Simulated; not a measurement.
ZnSnO₃:
Space group R3c, hexagonal axes (No. 161); a = 5.2700 Å, b = 5.2700 Å, c = 14.0207 Å, α = 90.00°, β = 90.00°, γ = 120.00°

| atom | site | symmetry | x | y | z |
|---|---|---|---|---|---|
| Zn | 6a | 3. | 0.0000 | 0.0000 | 0.2062 |
| Sn | 6a | 3. | 0.0000 | 0.0000 | 0.4882 |
| O | 18b | 1 | 0.0235 | 0.3691 | 0.2518 |
(The calculation used a cell of 10 atoms; values per cell refer to that cell.)

Relaxed at zero pressure with plane-wave PAW r²SCAN.

Problem. The volume is lowered by 3 % and shape and atoms relax at that volume. What pressure results, and how do the axes share the change?

Solution. 6.3 GPa; a -0.8 %, b -0.8 %, c -1.4 %; the energy rises by 6 meV/atom.

Problem. The gap sampled on the k-mesh is 2.00 eV before. And after?

Solution. 2.21 eV.

Problem. Give the new structure.

Solution. 
Space group R3c, hexagonal axes (No. 161); a = b = 5.2266 Å, c = 13.8267 Å, α = β = 90.00°, γ = 120.00°

```json
[
 {"atom": "Zn", "site": "6a", "symmetry": "3.", "x": "0.0000", "y": "0.0000", "z": "0.2056"},
 {"atom": "Sn", "site": "6a", "symmetry": "3.", "x": "0.0000", "y": "0.0000", "z": "0.4876"},
 {"atom": "O", "site": "18b", "symmetry": "1", "x": "0.0248", "y": "0.3688", "z": "0.2522"}
]
```

The phase is kept; no other phase was compared at this pressure.

The r²SCAN relaxation kept the symmetry of its start. Spin–orbit coupling is left out wherever it is not named.

Potentials: the later of the program's two PAW sets.
